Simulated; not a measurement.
Pressure against volume in TbSb

The cell was reached from a generator's guess, though it ends in a space group that the part of the Crystallography Open Database at hand lists for this formula.

The calculation used DFT PBE, scalar-relativistic, plane waves, PAW, and for the lanthanide a 4f-in-core norm-conserving potential. Plane waves to 690 eV, a 12×12×12 mesh through Γ for the 2-atom cell and 0.10 eV Gaussian smearing; no spin polarisation.

```yaml
crystal:
  lattice:
    - [0.00000, 3.10717, 3.10717]
    - [3.10717, 0.00000, 3.10717]
    - [3.10717, 3.10717, 0.00000]
  atoms:
    - { symbol: Tb, position: [0.50000, 0.50000, 0.50000] }
    - { symbol: Sb, position: [0.00000, 0.00000, 0.00000] }
```

The cell was set to several volumes, with shape and atoms relaxed at each where symmetry leaves them free. Pressure is positive in compression, and energies count from the lowest row. No row has a gap on its mesh.

```csv
row,V (Å³/atom),P (GPa),ΔE (meV/atom)
1,26.398,10.03,101.6
2,27.298,?,?
3,28.198,4.26,22.8
4,29.098,1.97,5.4
5,29.998,0.00,0.0
6,30.898,-1.70,4.9
7,31.798,-3.16,18.6
8,32.998,-4.78,48.6
```

Task: Find B = −V·ΔP/ΔV from rows 4 and 6 and from rows 1 and 3, and from the two its slope B′ and its value B0 at zero pressure.

Result: Rows 4 and 6 give −(29.098 + 30.898)/2 × (-1.70 − (1.97))/(30.898 − 29.098) = 61.2 GPa at a mean pressure of 0.14 GPa. Rows 1 and 3 give −(26.398 + 28.198)/2 × (4.26 − (10.03))/(28.198 − 26.398) = 87.5 GPa at a mean pressure of 7.14 GPa. So B′ = (87.5 − 61.2)/(7.14 − (0.14)) = 3.76 and B0 = 61.2 − 3.76 × (0.14) = 60.7 GPa. A third-order Birch–Murnaghan fit to all the energies gives B0 = 60.9 GPa and B′ = 4.0.

Task: Estimate the pressure and energy of row 2.

Result: From row 5, V0 = 29.998 × (1 + (0.00)/60.7) = 29.998 Å³/atom. Murnaghan's form P = (B0/B′)·[(V0/V)^B′ − 1] gives (60.7/3.76) × [(29.998/27.298)^3.76 − 1] = 6.87 GPa; the computed pressure is 6.93 GPa, so the estimate is off by -0.06 GPa. The work of compression from row 3, with the mean of the two pressures, gives ΔE = 22.8 + (6.87 + 4.26)/2 × (28.198 − 27.298)/160.2 × 1000 = 54.1 meV/atom (1 eV/Å³ = 160.2 GPa); the computed value is 54.1 meV/atom.

Spin–orbit coupling, which can matter for Sb, is left out. All volumes keep the k mesh of the relaxed cell. A later test with randomly moved atoms came back to the same energy, though modes that don't fit the test's cell weren't probed.

The lanthanide is trivalent by construction, without f bands, f moments or other valences.

Wall-clock times with 2 atoms in the input, where recorded: PBE single point (7 runs), 6.6 to 9 s each; PBE cell relaxation (2 runs), 31 to 93 s each. They ran on one thread of Arm Neoverse V2. Launch command: `dft run input.yaml --threads 1 --pin off --max-ram 2816MiB --backend cpu --events-out ev --progress --plain --runs-dir out`. Each time covers all that its run computed. The hosts were shared, so the times are rough. The program was a development build.
